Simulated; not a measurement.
Here is the system:

GdGa:
```yaml
crystal:
  lattice:
    - [2.12404, -5.55067, 0.00000]
    - [2.12404, 5.55067, 0.00000]
    - [0.00000, 0.00000, 4.13838]
  atoms:
    - { symbol: Gd, position: [0.64431, 0.35569, 0.75000] }
    - { symbol: Gd, position: [0.35569, 0.64431, 0.25000] }
    - { symbol: Ga, position: [0.93042, 0.06958, 0.75000] }
    - { symbol: Ga, position: [0.06958, 0.93042, 0.25000] }
```
The run is spin-polarised.

This is the r²SCAN-relaxed structure.

Problem. All from plane-wave PAW r²SCAN, unless another level is named. Give the magnetic order.

Solution. ferromagnetic.

Space group Cmcm. The first step of the workflow began from a Materials Project structure, measured or hypothetical; the Crystallography Open Database copy checked does not list it. Its standing as an ambient phase is unchecked. Symmetry was held in the r²SCAN relaxation; whether a distortion lowers the energy is not shown. Magnetic state: ferromagnetic, chosen from 2 collinear starts compared on coarse meshes (ties went to the first, and starts can fall back to one state), not a proven ground state. The 4f shell is in the valence, and the state reached may lie above the lowest one. Other orbital occupations within this spin state were not tried. No Hubbard U is applied. Scalar-relativistic: spin–orbit coupling is off unless named, which matters more the heavier the elements.

Potentials: the later of the program's two PAW sets.
